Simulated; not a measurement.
A run. Input:

Input:
```yaml
crystal:
  lattice:
    - [0.0, 3.0973046158, 3.0973046158]
    - [3.0973046158, 0.0, 3.0973046158]
    - [3.0973046158, 3.0973046158, 0.0]
  atoms:
    - { symbol: La, position: [0.0, 0.0, 0.0] }
    - { symbol: As, position: [0.5, 0.5, 0.5] }
kpoints:
  mp_grid: { grid: [11, 11, 11] }
hamiltonian:
  xc: pbe
  pseudopotentials: { kind: paw }
scf:
  occupations: { method: fermi_dirac, width: 0.1 }
phonons:
  method: dfpt
  response_accuracy: low
  eigenvectors: true
  rigid_motions: translations
```

Output (shortened):

```
Pseudopotential: La, paw, valence charge 11
Pseudopotential: As, paw, valence charge 15
Functional definition: PBE
Crystal: 2 atoms, lattice volume = 59.427 Å³
Basis set: ecut = 420 eV, 1211 PW (Γ), exchange–correlation on 60×60×60 points (8 copies of the dense FFT grid, shifted against one another)
Bands: 17, of which v1, the nominal top of the filled ones, is band 13 counted from 1 (12 counted from 0)
Symmetry: 48 space group operations
k-points: 126 of 1331 (irreducible under 8 space group operations, time reversal used)
SCF iter   1: F=—  HF=-11109.367700 eV  |F-HF|=—  |Δ(HF+E_count)|=         —  Δρ=9.31e-4  dr2=7.95e-4  ethr=1.77e-3  ⟨swp⟩=4.0  Hψ=8668  notcnv=0
preconditioner: auto → Kerker (q_TF=auto, 2.377 Å⁻¹)
SCF iter   2: F=—  HF=-11109.367053 eV  |F-HF|=—  |Δ(HF+E_count)|=   6.46e-4  Δρ=4.10e-4  dr2=9.13e-5  ethr=3.06e-6  ⟨swp⟩=2.1  Hψ=4247  notcnv=0
SCF iter   3: F=—  HF=-11109.367076 eV  |F-HF|=—  |Δ(HF+E_count)|=   2.27e-5  Δρ=1.53e-4  dr2=1.18e-5  ethr=3.51e-7  ⟨swp⟩=2.0  Hψ=3806  notcnv=0
SCF iter   4: F=—  HF=-11109.367081 eV  |F-HF|=—  |Δ(HF+E_count)|=   5.03e-6  Δρ=6.84e-5  dr2=2.17e-6  ethr=4.52e-8  ⟨swp⟩=2.0  Hψ=3802  notcnv=0
SCF iter   5: F=—  HF=-11109.367083 eV  |F-HF|=—  |Δ(HF+E_count)|=   1.57e-6  Δρ=1.82e-5  dr2=3.01e-7  ethr=8.36e-9  ⟨swp⟩=2.0  Hψ=3166  notcnv=0
SCF iter   6: F=—  HF=-11109.367083 eV  |F-HF|=—  |Δ(HF+E_count)|=   2.51e-9  Δρ=5.71e-6  dr2=2.63e-8  ethr=1.16e-9  ⟨swp⟩=2.0  Hψ=2646  notcnv=0
SCF iter   7: F=—  HF=-11109.367083 eV  |F-HF|=—  |Δ(HF+E_count)|=   7.86e-9  Δρ=1.19e-6  dr2=8.16e-10  ethr=1.01e-10  ⟨swp⟩=2.8  Hψ=3578  notcnv=0
SCF iter   8: F=—  HF=-11109.367083 eV  |F-HF|=—  |Δ(HF+E_count)|=  8.49e-10  Δρ=3.31e-7  dr2=6.94e-11  ethr=3.14e-12  ⟨swp⟩=2.1  Hψ=2707  notcnv=0
SCF iter   9: F=-11109.367083 eV  HF=-11109.367083 eV  |F-HF|=7.28e-12  |Δ(HF+E_count)|=  1.64e-11  Δρ=7.60e-8  dr2=2.76e-12  ethr=1.00e-12  ⟨swp⟩=5.9  Hψ=9600  notcnv=0
SCF 1 converged in 9 iterations: F = -11109.367083 eV  dr2 = 2.76e-12
DFPT response loops at Γ: preconditioner auto → Kerker (q_TF=auto, 2.377 Å⁻¹) (partly filled bands, converged f_vac=0.000) …
SCF converged after 9 iterations
Free energy (F): -11109.367083 eV
Harris-Foulkes:  -11109.367083 eV  (|F-HF|=7.28e-12)
Internal energy: -11109.359488 eV  (E = F + TS)
E sigma→0 (E₀):  -11109.363285 eV
Entropy (-TS):   -0.007595 eV (-3.797 meV/atom)
Fermi energy:    9.782852 eV
--- Per-component energies (eV) ---
  E_band       = -273.363450
  E_kinetic    = 294.667892
  E_local      = -2259.222766  (includes V_loc(G=0)·N_el)
  E_nonlocal   = -574.979906
  E_hartree    = 1162.687391
  E_xc         = -218.821668
  E_vxc        = -227.149429  (∫ρ·V_xc dr)
  E_paw        = -7251.938607  (= ΣΔE_a)
  E_vpaw       = 167.946009  (= ΣTr[D̂ρ^β])
  E_aug_tail   = 0.000009  (compensation charges beyond the density's cutoff)
  E_ewald      = -2261.751834
  E_smearing   = -0.007595  (= −TS)
  E_closure    =  0.000000  (closes the sum)
  Σ components = -11109.367083   (vs F -11109.367083, Δ=0.00e0)
  [band-id]    e_kinetic+e_local+e_nonlocal+2·e_hartree+e_vxc+e_vpaw+e_augmentation_tail = -273.363407   (vs E_band -273.363450, Δ=4.21e-5)
--- Band table (eV; the first three rows and the last of 126) ---
  k-point 0: bands = ["-24.2701", "-24.2701", "-24.2595", "-24.2595", "-24.2595", "-22.4147", "-5.9711", "-5.9711", "-5.9711", "-0.1232", "9.7970", "9.7970", "9.7970", "11.3655", "11.3655", "11.3655", "11.9885"]
  k-point 1: bands = ["-24.2701", "-24.2701", "-24.2595", "-24.2594", "-24.2594", "-22.4120", "-6.0201", "-5.9735", "-5.9735", "-0.0285", "9.3618", "9.5482", "9.5482", "11.3489", "11.4668", "11.4668", "12.1019"]
  k-point 2: bands = ["-24.2702", "-24.2702", "-24.2594", "-24.2594", "-24.2594", "-22.4048", "-6.1461", "-5.9801", "-5.9801", "0.2263", "8.5087", "9.0541", "9.0541", "11.3525", "11.7008", "11.7008", "12.2615"]
  k-point 125: bands = ["-24.2735", "-24.2701", "-24.2593", "-24.2592", "-24.2589", "-22.3659", "-6.2509", "-6.2504", "-6.1372", "0.5783", "7.9424", "8.5374", "8.5695", "11.5666", "11.8432", "12.2538", "12.2729"]
--- Phonons (Γ-DFPT): 2 representative perturbations + reference, on 126 of 1331 k-points (Σ response iterations 5) ---
  ASR residual: 9.054e-4 → 0.000e0 eV/Å²; symmetrization residual: 4.655e-6 eV/Å²
  ASR residual per site (eV/Å²): 9.05e-4 4.82e-5
  Γ frequencies (cm⁻¹): 0.00 0.00 0.00 122.64 122.64 122.64
  non-analytic LO–TO correction: not included (Born effective charges unavailable; polar crystals: no LO–TO splitting at Γ)
```

Cost: around 22 core-seconds (rough) on shared cores.

Space group Fm-3m (rock salt). The workflow started from a Materials Project entry (that database holds measured and hypothetical structures alike); the Crystallography Open Database files this formula in space group No. 225, but the cells were not matched. Whether it is the stable phase at ambient conditions was not checked. The PBE relaxation kept the symmetry of its start; of distortions, only those at the zone centre were tested. A small band overlap can be real or an error of a semilocal functional. As this level gives no gap, phonon frequencies hold no LO–TO term and depend on the k-mesh and smearing (Fermi–Dirac, 0.1 eV here). Scalar-relativistic: spin–orbit coupling is off unless named, which matters more the heavier the elements.

Potentials: the later of the program's two PAW sets.

The program is a plane-wave DFT code.
